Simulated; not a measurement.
### Question
BaTiO3 in space group R3m (No. 160; Ba on 3a, Ti on 3a, O on 9b) is relaxed with plane-wave PAW LDA. What lattice parameters of the conventional cell result?

### Answer
a = 5.576 Å, c = 6.841 Å.

### Question
Give the free coordinates with the occupied sites.

### Answer
In one choice of origin and axes:

```
atom  site  symmetry       x       y       z
----  ----  --------  ------  ------  ------
Ba      3a        3m  0.0000  0.0000  0.9989
Ti      3a        3m  0.0000  0.0000  0.5077
O       9b        .m  0.1681  0.3361  0.3215
```

### Question
Is it a metal or does it have a gap at this level?

### Answer
A gap of 2.15 eV, indirect.

This is a known low-temperature phase of the composition, computed here at zero pressure and temperature. Symmetry was held in the LDA relaxation; phonons on a q-mesh show no instability. The run is not spin-polarised. Scalar-relativistic: spin–orbit coupling is off unless named, which matters more the heavier the elements.

Potentials: the later of the program's two PAW sets.
